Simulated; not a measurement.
**Is this ScTa₂N₃ stable against decomposition?**

Method: DFT PBE, scalar-relativistic, plane waves, PAW. All cells share a 420 eV cutoff and Γ-centred k meshes spaced at most about 0.3 Å⁻¹ (about 0.25 or finer for metals, 2π included). No spin polarisation.

Energies over the elements count from the elements' standard structures at the same level (N₂ as a molecule), with no fitted energy shifts.

Temperature and zero-point effects are left out. Spin–orbit coupling, which can matter for Ta, is left out.

The competitors are the elements and 10 reference phases of this chemical system (from databases or known types, among them ScTaN2, Ta2N, Ta3N, Ta3N5, Ta4N3, Ta4N5, Ta5N6, TaN), relaxed at the same level; some compounds that the Crystallography Open Database lists aren't among them, so the margin is a lower bound.

The candidate was reached from: Li3SmSb2 type (P-3m1).

```
Sc Ta N
1.0
     3.12893    0.00000    0.00000
    -1.56446    2.70973    0.00000
     0.00000    0.00000    7.71393
Sc Ta N
1 2 3
Direct
  0.00000 0.00000 0.00000
  0.66667 0.33333 0.66326
  0.33333 0.66667 0.33674
  0.66667 0.33333 0.17307
  0.33333 0.66667 0.82693
  0.00000 0.00000 0.50000
```

Problem. Is it stable, and against what?

Solution. Not stable. Its formation energy is -1.285 eV/atom. The lowest competing mixture at this composition is this:

```json
{"phase": "TaN", "space group": "P-62m (No. 189)", "source": "Materials Project", "share of atoms": "0.3333", "ΔE_f (eV/atom)": "-1.164"}
{"phase": "ScTaN2", "space group": "P6_3/mmc (No. 194)", "source": "Materials Project", "share of atoms": "0.6667", "ΔE_f (eV/atom)": "-1.636"}
```

The mixture lies at -1.479 eV/atom, and the candidate lies at least 194 meV/atom above it (193 meV/atom from unrounded values). The candidate matches no cell in the subsets of the Crystallography Open Database and the Materials Project at hand. Whether it is a true minimum wasn't tested by phonons.
